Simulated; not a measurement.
# CmNiSi in the BaPtSb-type structure

The computed numbers are results of PBE+U (U_eff = 4 eV on Cm 5f), scalar-relativistic (collinear spin) in a plane-wave PAW code at 420 eV, Γ-centred 8×8×8 mesh, 0.05 eV Gaussian smearing; PAW files: the program's generated set soft_2.

Space group P-6m2 (No. 187). a = 3.991 Å, b = 3.991 Å, c = 4.187 Å, α = 90.00°, β = 90.00°, γ = 120.00°
| atom | site | symmetry | x | y | z |
| --- | --- | --- | --- | --- | --- |
| Cm | 1a | -6m2 | 0.0000 | 0.0000 | 0.0000 |
| Ni | 1f | -6m2 | 0.6667 | 0.3333 | 0.5000 |
| Si | 1d | -6m2 | 0.3333 | 0.6667 | 0.5000 |

The cell came from substitution into a structure type; whether the compound takes it is for experiment to say.

Magnetic state: ferromagnetic, site spin moments Cm 6.94 μB.

Question: Which orbitals carry the states at the Fermi level, and how many states are there?

Answer: Within 0.1 eV of it: Cm 6d 34 %, Si 3p 31 %, Ni 3d 29 % (shares among the projected shells). The density of states at the Fermi level is about 3 states/eV per cell, averaged over 0.3 eV.

Density of states (tetrahedra, averaged over 0.4 eV; states/eV per cell of 3 atoms; energy in eV from the Fermi level):

```csv
E (eV),DOS
-5.25,6.8
-4.85,10.8
-4.45,0.9
-4.05,1.9
-3.65,1.7
-3.25,1.4
-2.85,3.6
-2.45,4.5
-2.05,4.0
-1.65,9.1
-1.25,3.0
-0.85,2.4
-0.45,2.8
-0.05,3.1
0.35,1.9
0.75,1.8
1.15,1.6
1.55,0.9
1.95,0.3
2.35,2.0
2.75,7.4
3.15,9.5
3.55,1.9
3.95,1.8
```

For elements this heavy, spin–orbit coupling would shift levels and gaps; it isn't included here. The run wasn't fully tested for a lower electronic state. Site moments are of spin, integrated over atomic spheres.

Cost: the run behind this (3 atoms in its input, 3 SCF iterations) took 2 min of wall time on 2 threads of Arm Neoverse N1, with a peak memory of 0.7 GiB. The command was `dft run input.yaml --threads 2 --pin off --max-ram 3072MiB --backend cpu --events-out ev --progress --plain --runs-dir out`. The host was shared with other jobs. The program was a development build.
